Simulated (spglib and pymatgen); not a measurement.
An unreduced description of a crystal follows.

```
CELL_PARAMETERS angstrom
      2.49815    -1.13121     2.32949
      3.48725     0.55512    -0.69125
     -5.61633     2.21794     1.54218
ATOMIC_POSITIONS crystal
  Ce 0.28286 0.39507 0.55968
  N  0.78286 0.39507 0.05968
```

Problem. Find the space group, the conventional cell and the occupied Wyckoff positions.

Solution. Cubic, point group m-3m, Pearson symbol cF8, rock salt structure; the primitive cell holds 2 atoms. Sites, in one of the equivalent choices of origin:

Space group Fm-3m (No. 225); a = b = c = 5.089 Å, α = β = γ = 90.00°

```json
[
 {"atom": "Ce", "site": "4a", "symmetry": "m-3m", "x": "0.0000", "y": "0.0000", "z": "0.0000"},
 {"atom": "N", "site": "4b", "symmetry": "m-3m", "x": "0.5000", "y": "0.5000", "z": "0.5000"}
]
```

The structure is the DFT-relaxed one (GGA, GGA+U or r2SCAN) of Materials Project entry mp-2493. (spglib and pymatgen; tolerance 0.01 Å.)
